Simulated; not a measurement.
## ThMn, relaxed from a CuAu-type start to space group Pm-3m (read at 0.02 Å)

Level of theory: DFT, PBEsol, scalar-relativistic, collinear spin; plane waves to 420 eV with PAW datasets, 10×10×10 k-mesh, Gaussian smearing of 0.05 eV. The datasets are the program's generated set soft_2.

```xyz
2
Lattice="3.5013 0.0000 0.0000 0.0000 3.5013 0.0000 0.0000 0.0000 3.5034" Properties=species:S:1:pos:R:3 pbc="T T T"
Th    0.0000    0.0000    0.0000
Mn    1.7506    1.7506    1.7517
```

The cell came from substitution into a structure type; no database entry of this phase was matched, which doesn't show that none exists.

Magnetic state: ferromagnetic, site spin moments Th -0.21; Mn 2.75 μB.

The cell above was scaled in volume, and shape and atoms were relaxed at each volume within its symmetry. Energies are counted from the cell above.

```csv
V (Å³/atom),ΔE (meV/atom),P (GPa),largest moment (μB)
20.61,5.2,2.2,2.41
21.04,1.4,1.0,2.59
21.47,0.0,0.0,2.75
21.90,1.0,-0.9,2.89
22.33,?,?,?
```

Task: Fill in the withheld row.

Result: ΔE (meV/atom): 5.0, P (GPa): -2.2, largest moment (μB): 2.96.

Task: Can a bulk modulus be trusted from these points?

Result: No. The energies are smooth (scatter 0.03 meV/atom), but the fit's B0′ of -5.1 is out of the usual range: the curve is too flat or too lopsided over this range, or mesh noise enters, and a third-order form can't fix it.

The moment grows with the volume: wider spacing narrows the bands, and exchange then polarises them more fully.

For elements this heavy, spin–orbit coupling would shift levels and gaps; it isn't included here. The run wasn't fully tested for a lower electronic state. Site moments are of spin, integrated over atomic spheres. No antiparallel order was tried. The run is a metal.

Run times: 5 of the runs behind this (inputs of 2 atoms) took 11 to 15 s of wall time each (median 14 s), on 4 threads (processor not recorded). The program was a development build.
